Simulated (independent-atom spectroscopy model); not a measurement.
## Electron backscattering and penetration of Mo

Material: Mo, density 10.22 g/cm³ (nominal value). Monte Carlo simulation with 6000 electron tracks, free-atom Dirac elastic cross sections and the Joy-Luo stopping power; no straggling, secondaries or channelling.

Beam tilt 30° from the normal.

| beam (keV) | backscatter coefficient | mean exit energy / beam energy | depth holding 99 % of tracks (nm) | median deposition depth (nm) | radius holding 90 % of exits (nm) |
| --- | --- | --- | --- | --- | --- |
| 2 | 0.40 | 0.71 | 28 | 7.6 | 14 |
| 15 | 0.41 | 0.75 | 560 | 160 | 310 |
| 30 | 0.42 | 0.74 | 1700 | 490 | 970 |

Run: 1.7 s of CPU time on 1 thread of Intel(R) Xeon(R) Processor @ 2.60GHz (shared host), peak memory 0.87 GiB.
